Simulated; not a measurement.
Here is the system:

BeI₂:
```xyz
6
Lattice="-3.0469 5.7324 3.0196 3.0469 -5.7324 3.0196 3.0469 5.7324 -3.0196" Properties=species:S:1:pos:R:3 pbc="T T T"
Be     0.0000     0.0000     1.5098
Be     0.0000     0.0000     4.5293
I      1.7097     7.0718     0.0000
I      1.3373    -1.3394     3.0196
I      1.7097     4.3930     3.0196
I      1.3373     1.3394     0.0000
```

This is the r²SCAN+D4-relaxed structure. Cartesian axes are those of the cell as given.

Task: All from DFT-r²SCAN+D4 with PAW potentials, unless another level is named. Estimate the smallest direct gap on the standard path.

Result: 4.63 eV.

Task: Next, the hole effective mass?

Result: 1.2, 1.8, 7.1 mₑ (principal values).

Task: And the band gap?

Result: 4.32 eV (indirect).

Task: And the valence-band maximum?

Result: off the standard path, at k = (0.271, -0.271, -0.281) in fractions of the reciprocal vectors.

Space group Ibam. The workflow started from a Materials Project entry (that database holds measured and hypothetical structures alike); the Crystallography Open Database files this formula in space group No. 72, but the cells were not matched. Its standing as an ambient phase is unchecked. The r²SCAN+D4 relaxation kept the symmetry of its start; its stability against distortions is not shown here. Scalar-relativistic: spin–orbit coupling is off unless named, which matters more the heavier the elements.

Potentials: the later of the program's two PAW sets.
